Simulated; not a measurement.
A plane-wave DFT run (scalar-relativistic PAW potentials unless the input names others): input and command.

```yaml
crystal:
  lattice:
    - [5.2791250399, 0.0, 0.0]
    - [-2.4326218665, 4.685244075, 0.0]
    - [0.0, 0.0, 26.5241077359]
  atoms:
    - { symbol: Sn, position: [0.0838398552, 0.9161601448, 0.3204631833], spin: 2.0 }
    - { symbol: Sn, position: [0.4161601448, 0.5838398552, 0.3204631833] }
    - { symbol: Sn, position: [0.75, 0.25, 0.3769905085] }
    - { symbol: Co, position: [0.25, 0.25, 0.4055126475] }
    - { symbol: Co, position: [0.75, 0.75, 0.4055126475] }
    - { symbol: Sn, position: [0.25, 0.75, 0.4340347865] }
    - { symbol: Sn, position: [0.5869832646, 0.4130167354, 0.4880053734] }
    - { symbol: Sn, position: [0.9146323041, 0.0853676959, 0.4905010631] }
    - { symbol: Sn, position: [0.2550737088, 0.7449262912, 0.5546852774] }
    - { symbol: Co, position: [0.7513447824, 0.7326924418, 0.5693774237] }
    - { symbol: Co, position: [0.2673075582, 0.2486552176, 0.5693774237] }
    - { symbol: Sn, position: [0.8453784333, 0.1546215667, 0.6251967512] }
    - { symbol: S, position: [0.5636099063, 0.4363900937, 0.631502017] }
basis:
  ecutwfc: 420
kpoints:
  mp_grid: { grid: [6, 6, 1] }
hamiltonian:
  xc: pbe
scf:
  occupations: { method: gaussian, width: 0.1 }
  max_iter: 80
output:
  forces: true
  eigenvalues: true
efield:
  axis: 3
  dipole_correction: true
  ramp_width: 0.04
```

```bash
dft run input.yaml --threads 4 --pin off --max-ram 10240MiB --backend cpu --events-out ev --progress --plain --runs-dir out
```

What will the program do with this input?

The program refuses it, because of a moment without spin polarisation (crystal.atoms[0].spin: not typed → 2.0). Without that key it is accepted.

Abridged log:
```
Error: inconsistent input (magnetization.spin_polarized): false but per-atom `spin:`, `per_species`, `initial_magnetization`, `magnetic_field`, or `spin_locking` is set
```